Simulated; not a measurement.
## HfS4 and its competing phases

These are results of DFT PBE, scalar-relativistic, plane waves, PAW, not measurements. Settings: cutoff 420 eV, Γ-centred meshes spaced at most about 0.3 Å⁻¹, and about 0.25 Å⁻¹ or finer for metals (2π included), Gaussian smearing. No spin polarisation.

Energies over the elements count from the elements' standard structures at the same level, with no fitted energy shifts.

Temperature and zero-point effects are left out. Weakly bound directions are ill-defined at this level, which has no dispersion term (HfS3 P2_1/m). These runs have no spin–orbit coupling, which can matter for Hf. The reference form of S is held partly by dispersion forces, which this level lacks.

The competitors are the elements and 4 reference phases of this chemical system (from databases or known types: Hf2S, HfS, HfS2, HfS3), relaxed at the same level; other known phases may be missing.

The candidate was reached from: HoAu4 type (I4/m).

```xyz
5
Lattice="-3.1372 3.1372 2.1418 3.1372 -3.1372 2.1418 3.1372 3.1372 -2.1418" Properties=species:S:1:pos:R:3 pbc="T T T"
Hf    0.0000    0.0000    0.0000
S     1.4717    2.5718    0.0000
S     3.7026    1.4717    0.0000
S     1.6655    0.5654    2.1418
S    -0.5654    1.6655    2.1418
```

Problem. Into what would it decompose?

Solution. Its formation energy is -0.104 eV/atom. The lowest competing mixture at this composition is this:

```csv
phase,space group,source,share of atoms,ΔE_f (eV/atom)
S,-,element,0.2000,-0.0011
HfS3,P2_1/m (No. 11),Materials Project,0.8000,-1.192
```

The lowest database cell of S (-0.0011) lies slightly below the reference, hence the non-zero entry.

The mixture lies at -0.954 eV/atom, and the candidate lies 0.85 eV/atom above it. The candidate matches no cell in the subsets of the Crystallography Open Database and the Materials Project at hand. A phase this far over the hull is unlikely to be made.
